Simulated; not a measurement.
An input:

Input:
```yaml
crystal:
  lattice:
    - [4.3700329638, 0.0, 0.0]
    - [0.0, 3.4434408473, 0.0]
    - [-2.0371929387, 0.0, 3.8996803908]
  atoms:
    - { symbol: O, position: [0.0814165754, 0.0, 0.9207219001] }
    - { symbol: O, position: [0.9185834246, 0.0, 0.0792780999] }
    - { symbol: O, position: [0.5814030953, 0.5, 0.4207090775] }
    - { symbol: O, position: [0.4185969047, 0.5, 0.5792909225] }
kpoints:
  mp_grid: { grid: [7, 8, 7] }
  band_path:
    path:
      - [[0.0, 0.0, 0.0], [0.0, 0.5, 0.0], [0.0, 0.5, 0.5], [0.0, 0.0, 0.5], [0.0, 0.0, 0.0], [-0.5, 0.0, 0.5], [-0.5, 0.5, 0.5], [0.0, 0.5, 0.0], [-0.5, 0.5, 0.0], [-0.5, 0.0, 0.0], [0.0, 0.0, 0.0]]  # Γ-Z-D-B-Γ-A-E-Z-C_2-Y_2-Γ
      - [VBM, CBM]
    npoints: 11
hamiltonian:
  xc: r2scan
  dispersion: d4
  pseudopotentials: { kind: paw }
magnetization: { spin_polarized: true }
scf:
  n_extra_bands: 10
  convergence: { dr2_threshold: 0.0000000001 }
  occupations: { method: gaussian, width: 0.02 }
checkpoint: { write: static.run }
output:
  forces: true
  stress: true
  eigenvalues: true
  cutoff_correction: 700 eV
  dos:
    e_range: [-15.0, 12.0]
    de: 0.05
    nscf_kmesh: { grid: [11, 12, 11] }
    projected: { site_lists: { cell: [O] } }
```

The run started spin-polarised (site moments not shown) and ended antiferromagnetic, with the cell's two O2 molecules antiparallel.

How many symmetry operations and irreducible k-points will the run report?

4 operations, 125 of 392 k-points.

With a cutoff of 500 eV, how many plane waves at Γ?

1483.

It took about 2.3 core-minutes (a rough figure) on shared server cores.

Space group C2/m (α-O2). The r²SCAN+D4 relaxation kept the symmetry of its start, as lowered by the spin order. Magnetic state: antiferromagnetic, chosen from 5 collinear starts compared on coarse meshes (ties went to the first, and starts can fall back to one state), not a proven ground state. Textbook magnetic order: antiferromagnetic. The substance is a gas or liquid at ambient conditions; this is its low-temperature solid. Other orbital occupations within this spin state were not tried. No Hubbard U is applied. Point labels and valley counts follow the cell and symmetry of the run, lower than the named group.

Potentials: the later of the program's two PAW sets.

The program is a plane-wave DFT code.
